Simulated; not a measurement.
Input file for the unnamed code:

Unnamed-code input:
```yaml
crystal:
  lattice:
    - [3.0317914235, 0.0, 0.0]
    - [-1.5158957118, 2.6256083918, 0.0]
    - [0.0, 0.0, 3.2244839612]
  atoms:
    - { symbol: Ti, position: [0.0, 0.0, 0.0] }
    - { symbol: B, position: [0.3333333333, 0.6666666667, 0.5] }
    - { symbol: B, position: [0.6666666667, 0.3333333333, 0.5] }
kpoints:
  mp_grid: { grid: [15, 15, 13] }
basis: { xc_grid: 2 }
hamiltonian:
  xc: pbe
  pseudopotentials: { paw: { folder: ./paw }, kind: paw }
scf:
  occupations: { method: gaussian, width: 0.05 }
relax:
  f_tol: 0.01
  max_steps: 60
  cell: { stress_tol: 0.03 }
output: { eigenvalues: true }
```

Output (shortened):

```
Relaxation: its limit of steps is 60 (relax.max_steps)
Pseudopotentials: kind: paw
Pseudopotential: Ti, paw, valence charge 12
Pseudopotential: B, paw, valence charge 3
Functional definition: PBE
Crystal: 3 atoms, lattice volume = 25.668 Å³
Basis set: ecut = 420 eV, 503 PW (Γ), exchange–correlation on 48×48×48 points (8 copies of the dense FFT grid, shifted against one another)
Bands: 13, of which v1, the nominal top of the filled ones, is band 9 counted from 1 (8 counted from 0)
Symmetry: 24 space group operations
Space group: P6/mmm (ITA 191), of the structure as read, at distance tolerance 2.9e-5 Å
k-points: 189 of 2925
Initial density: superposition of atomic densities (chi_scale 0.1, normalization cell, long waves kept (reshape's long-wave potential 0.00 eV rms))
Initial wavefunctions: pseudopotential atomic-orbital guess
Eigensolver: davidson
Functional: x = pbe(κ = 0.804, μ = 0.2195149727645171), c = pbe(β = 0.06672455060314922)
SCF iter   1: F=—  HF=-2815.920168 eV  |F-HF|=—  |Δ(HF+E_count)|=         —  Δρ=1.07e-1  dr2=4.73e0  ethr=3.10e-3  ⟨swp⟩=4.3  Hψ=11589  notcnv=0
all-band conjugate gradients solve this SCF's bands
preconditioner: auto → none
SCF iter   2: F=—  HF=-2814.755092 eV  |F-HF|=—  |Δ(HF+E_count)|=    1.17e0  Δρ=2.45e-2  dr2=2.45e-1  ethr=3.10e-3  ⟨swp⟩=2.7  Hψ=6234  notcnv=0  defer=1
SCF iter   3: F=—  HF=-2814.697185 eV  |F-HF|=—  |Δ(HF+E_count)|=   5.79e-2  Δρ=4.78e-3  dr2=2.92e-3  ethr=1.36e-3  ⟨swp⟩=2.1  Hψ=4429  notcnv=0  defer=1
SCF iter   4: F=—  HF=-2814.697267 eV  |F-HF|=—  |Δ(HF+E_count)|=   8.13e-5  Δρ=1.20e-3  dr2=4.90e-4  ethr=1.62e-5  ⟨swp⟩=2.5  Hψ=5237  notcnv=0  defer=1
SCF iter   5: F=—  HF=-2814.697192 eV  |F-HF|=—  |Δ(HF+E_count)|=   7.49e-5  Δρ=2.17e-4  dr2=1.15e-5  ethr=2.72e-6  ⟨swp⟩=2.6  Hψ=3661  notcnv=0  defer=1
SCF iter   6: F=—  HF=-2814.697171 eV  |F-HF|=—  |Δ(HF+E_count)|=   2.11e-5  Δρ=3.81e-5  dr2=3.34e-7  ethr=6.40e-8  ⟨swp⟩=2.6  Hψ=3596  notcnv=0  defer=1
SCF iter   7: F=-2814.697171 eV  HF=-2814.697171 eV  |F-HF|=1.85e-9  |Δ(HF+E_count)|=   3.05e-8  Δρ=3.22e-6  dr2=2.55e-9  ethr=5.56e-10  ⟨swp⟩=5.1  Hψ=10718  notcnv=0
SCF 1 converged in 7 iterations: F = -2814.697171 eV  dr2 = 2.55e-9
relax step   1: F+E_penalty+E_count = -2814.69717055 eV  Δ(F+E_penalty+E_count) = +0.000e0 eV  max|allowed force component| = 2.405e-16 eV/Å  Δτ_max = 0.0000 Å  P = -0.015 GPa  Ω = 25.668 Å³  (7 SCF iters, dr2 threshold 1.00e-7 eV, accepted)
Crystal: 3 atoms, lattice volume = 25.668 Å³
Initial density: handed on by an earlier stage of this run
Initial wavefunctions: pseudopotential atomic-orbital guess (no wavefunctions were taken with the density)
iter 1 solved again at ethr=1.79e-9 eV; its pass at ethr=3.10e-3 eV (dr2=3.22e-7 eV) is discarded
SCF iter   1: F=—  HF=-2814.697185 eV  |F-HF|=—  |Δ(HF+E_count)|=         —  Δρ=3.48e-6  dr2=2.92e-9  ethr=1.79e-9  ⟨swp⟩=3.1  Hψ=19148  notcnv=0
preconditioner: auto → none
SCF iter   2: F=—  HF=-2814.697171 eV  |F-HF|=—  |Δ(HF+E_count)|=   1.49e-5  Δρ=1.00e-6  dr2=2.15e-10  ethr=1.62e-11  ⟨swp⟩=2.0  Hψ=4137  notcnv=0
iter 3 did not close the SCF: its close was put off for the readings that it lacked (scf_convergence_deferred on its scf_iter line)
SCF iter   3: F=-2814.697171 eV  HF=-2814.697171 eV  |F-HF|=2.27e-12  |Δ(HF+E_count)|=  2.96e-11  Δρ=2.46e-7  dr2=8.25e-12  ethr=1.20e-12  ⟨swp⟩=2.0  Hψ=2710  notcnv=0
iter 4 did not close the SCF: its close was put off for the readings that it lacked (scf_convergence_deferred on its scf_iter line)
SCF iter   4: F=-2814.697171 eV  HF=-2814.697171 eV  |F-HF|=0.00e0  |Δ(HF+E_count)|=  4.55e-12  Δρ=3.07e-8  dr2=7.95e-14  ethr=1.00e-12  ⟨swp⟩=1.0  Hψ=2457  notcnv=0
iter 5 did not close the SCF: its close was put off for the readings that it lacked (scf_convergence_deferred on its scf_iter line)
SCF iter   5: F=-2814.697171 eV  HF=-2814.697171 eV  |F-HF|=0.00e0  |Δ(HF+E_count)|=  4.55e-13  Δρ=3.76e-9  dr2=1.87e-15  ethr=1.00e-12  ⟨swp⟩=1.0  Hψ=2457  notcnv=0
iter 6 did not close the SCF: its close was put off for the readings that it lacked (scf_convergence_deferred on its scf_iter line)
SCF iter   6: F=-2814.697171 eV  HF=-2814.697171 eV  |F-HF|=9.09e-13  |Δ(HF+E_count)|=  1.36e-12  Δρ=7.00e-10  dr2=8.95e-17  ethr=1.00e-12  ⟨swp⟩=1.0  Hψ=2457  notcnv=0
SCF iter   7: F=-2814.697171 eV  HF=-2814.697171 eV  |F-HF|=9.09e-13  |Δ(HF+E_count)|=  1.82e-12  Δρ=8.64e-11  dr2=1.24e-18  ethr=1.00e-12  ⟨swp⟩=1.4  Hψ=5784  notcnv=0
SCF 2 converged in 7 iterations: F = -2814.697171 eV  dr2 = 1.24e-18
relax step   2: F+E_penalty+E_count = -2814.69717055 eV  Δ(F+E_penalty+E_count) = -1.573e-9 eV  max|allowed force component| = 2.405e-16 eV/Å  Δτ_max = 0.0000 Å  P = -0.016 GPa  Ω = 25.668 Å³  stress off target by 2.83e-2 GPa  SCF on the basis re-selected at this cell (its energy is not comparable with the rows above)  (7 SCF iters)
basis re-selected at this cell: Δ(F+E_penalty+E_count) = -1.573e-9 eV, ΔP =  0.000 GPa vs the last step
the relaxation is at rest under the 24 symmetry operations that the run kept from its start: a minimum is not shown …
SCF converged after 7 iterations
Stability not checked (too_few_readings)
Free energy (F): -2814.697171 eV
Harris-Foulkes:  -2814.697171 eV  (|F-HF|=9.09e-13)
Internal energy: -2814.696810 eV  (E = F + TS)
E sigma→0 (E₀):  -2814.696990 eV
Entropy (-TS):   -0.000361 eV (-0.120 meV/atom)
Fermi energy:    15.119342 eV
--- Per-component energies (eV) ---
  E_band       = -95.042869
  E_kinetic    = 383.429689
  E_local      = -840.762038  (includes V_loc(G=0)·N_el)
  E_nonlocal   = 75.628269
  E_hartree    = 345.653207
  E_xc         = -184.497329
  E_vxc        = -226.394703  (∫ρ·V_xc dr)
  E_paw        = -1198.194421  (= ΣΔE_a)
  E_vpaw       = -178.250425  (= ΣTr[D̂ρ^β])
  E_aug_tail   = -0.000076  (compensation charges beyond the density's cutoff)
  E_ewald      = -1395.954111
  E_smearing   = -0.000361  (= −TS)
  E_closure    = 0.000000  (closes the sum)
  Σ components = -2814.697171   (vs F -2814.697171, Δ=0.00e0)
  [band-id]    e_kinetic+e_local+e_nonlocal+2·e_hartree+e_vxc+e_vpaw+e_augmentation_tail = -95.042869   (vs E_band -95.042869, Δ=3.60e-8)
--- Forces (eV/Å), atoms counted from 1 ---
  atom   1  Ti     0.00000000     0.00000000     0.00000000
  atom   2  B      0.00000000     0.00000000     0.00000000
  atom   3  B      0.00000000     0.00000000     0.00000000
  max |Σ_I F_I| component: 5.55e-17 eV/Å
--- Stress (GPa, compression-positive) ---
       -0.028326       0.000000       0.000000
        0.000000      -0.028326       0.000000
        0.000000       0.000000       0.009817
  P = ⅓ Tr σ = -0.0156 GPa (-0.156 kbar)
  The stress holds the Pulay correction. Without it, at fixed plane waves, as pw.x and ABINIT print it: P = -0.1776 GPa
  The stress includes an estimate of the error left by incomplete SCF convergence (largest component  0.0000 GPa; it does not cover the PAW one-centre terms).
--- Band table (eV; the first three rows and the last of 189) ---
  k-point 0: bands = ["-41.8247", "-18.1866", "-17.8765", "-17.8765", "1.5902", "12.4741", "12.4741", "12.7880", "12.9857", "16.9907", "16.9907", "18.7568", "18.7568"]
  k-point 1: bands = ["-41.8238", "-18.1984", "-17.8756", "-17.8756", "1.6691", "11.8955", "12.5368", "12.5368", "13.7944", "16.7852", "16.7852", "18.6191", "18.6191"]
  k-point 2: bands = ["-41.8214", "-18.2309", "-17.8730", "-17.8730", "1.8988", "10.8611", "12.7234", "12.7234", "14.6033", "16.3229", "16.3229", "18.2307", "18.2307"]
  k-point 188: bands = ["-41.7498", "-18.2801", "-18.1285", "-18.1285", "6.5277", "6.5277", "9.3451", "11.9380", "11.9380", "17.6096", "19.2123", "19.2123", "19.7074"]
  band table: 13 of 13 bands, residual norms ≤ 1.0e-3 eV
--- Relaxed structure (1 steps of the walk, 1 accepted, 1 SCFs on fresh bases) ---
  F+E_penalty+E_count = -2814.69717055 eV   max|allowed force component| = 2.405e-16 eV/Å   (the final SCF, on the basis selected at the relaxed cell)
to start a new deck from the relaxed geometry:
  cell:  # Å, volume = 25.6679 Å³
    - [3.0317914235422703, 2.8867566896109492e-11, 0.0]
    - [-1.5158957117961351, 2.625608391748959, 0.0]
    - [0.0, 0.0, 3.2244839612]
  atoms:
    - { symbol: Ti, position: [0.0, 0.0, 0.0] }
    - { symbol: B, position: [0.33333333333333337, 0.6666666666666666, 0.5000000000000001] }
    - { symbol: B, position: [0.6666666666666667, 0.3333333333333333, 0.5000000000000001] }
```

Cost: very roughly 12 core-seconds on shared cores.

The PBE relaxation kept the symmetry of its start. The run is not spin-polarised.

Potentials: the earlier of the program's two PAW sets.

The unnamed code is a plane-wave DFT program.
